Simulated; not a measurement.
zincblende-structured RaTe

Method: PBEsol, scalar-relativistic; no spin polarisation; PAW, 600 eV, 8×8×8 k-mesh, Gaussian smearing of 0.05 eV. The datasets are the program's generated set soft_2.

```
Ra Te
1.0
     0.00000    3.95761    3.95761
     3.95761    0.00000    3.95761
     3.95761    3.95761    0.00000
Ra Te
1 1
Direct
  0.00000 0.00000 0.00000
  0.25000 0.25000 0.25000
```

This is a trial structure: the heavier alkaline earths' oxides and chalcogenides take the rock-salt structure.

The cell is relaxed to zero pressure at this level.

Elastic constants come from the stress of slightly strained cells with relaxed atoms, in GPa, Voigt order xx, yy, zz, yz, xz, xy in the Cartesian frame of the vectors above.

```
19.51 18.38 18.38  0.00  0.00  0.00
18.38 19.51 18.38  0.00  0.00  0.00
18.38 18.38 19.51  0.00  0.00  0.00
 0.00  0.00  0.00  2.98  0.00  0.00
 0.00  0.00  0.00  0.00  2.98  0.00
 0.00  0.00  0.00  0.00  0.00  2.98
```

Problem. Work out the Voigt, Reuss and Hill moduli.

Solution. Voigt: K = (C11 + C22 + C33 + 2(C12 + C13 + C23))/9 = 18.8 GPa, G = (C11 + C22 + C33 − C12 − C13 − C23 + 3(C44 + C55 + C66))/15 = 2.0 GPa. Reuss, from the compliances S = C⁻¹: K = 18.8 GPa, G = 1.1 GPa. Hill means: K = 18.8 GPa, G = 1.6 GPa.

Problem. And Young's modulus, Poisson's ratio, Pugh's ratio and the anisotropy?

Solution. E = 9KG/(3K + G) = 4.5 GPa, ν = (3K − 2G)/(6K + 2G) = 0.46, K/G = 12.05 (over the 1.75 that Pugh's rule, made for metals, takes as the line between brittle and ductile), universal anisotropy index 5G_V/G_R + K_V/K_R − 6 = 4.2. The eigenvalues of C are 1.1, 1.1, 3.0, 3.0, 3.0, 56 GPa, all positive.

Problem. What sound velocities and Debye temperature follow for a polycrystal?

Solution. With a density of 4.736 g/cm³ (mean mass 176.8 u, 61.99 Å³/atom), K = 18.76 and G = 1.55 GPa from the unrounded constants, v_l = √((K + 4G/3)/ρ) = 2100 m/s and v_t = √(G/ρ) = 570 m/s. The mean [(1/v_l³ + 2/v_t³)/3]^(−1/3) is 650 m/s, and θ_D = (ħ/k_B)(6π²/V)^(1/3) v_m ≈ 49 K, with V the volume an atom. This is the low-temperature, elastic estimate.

The equation of state, an independent route, gives B0 = 18.8 GPa, against 18.8 GPa here.

For elements this heavy, spin–orbit coupling would shift levels and gaps; it isn't included here.

Wall time of the runs with 2 atoms in the input, where recorded: PBEsol single point (5 runs), 3.9 to 17 s each; PBEsol elastic-constant run, 87 s. They ran on 4 threads (processor not recorded). Each time covers all that its run computed. The program was a development build.
